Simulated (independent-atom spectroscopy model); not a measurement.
Simulated: angle-resolved photoelectron peak ratio of a uniform film on a substrate, with effective attenuation lengths from TPP-2M inelastic mean free paths (nominal band gaps) corrected for elastic scattering by the single-scattering albedo, Dirac-Hartree-Slater cross sections, magic-angle geometry in the dipole approximation. Angles are from the surface normal. Film Ga₂O₃ (5.5 g/cm³) on GaAs (5.32 g/cm³), photon energy 1486.7 eV, peaks O 1s (film) and As 3p3/2 (substrate).

Attenuation lengths: 1.56 nm for the film peak in the film, 2.09 nm for the substrate peak in the film and 2.33 nm in the substrate.

**Question.** The model is R = R∞·[1 − exp(−d/(L_f cos θ))]/exp(−d/(L_s cos θ)), with L_f and L_s the lengths of the film and substrate peaks in the film, and R∞ = 1.739 the ratio of the two bulk signals. How thick is the film?

| emission angle (°) | film/substrate ratio |
| --- | --- |
| 0 | 42.1 |
| 10 | 44.3 |
| 20 | 51.9 |
| 30 | 69.5 |
| 40 | 113 |
| 45 | 160 |
| 50 | 252 |

**Answer.** d = 6.7 nm. At normal emission 1 − exp(−d/L_f) = 0.986 and exp(−d/L_s) = 0.0408, which gives R ≈ 42.1.
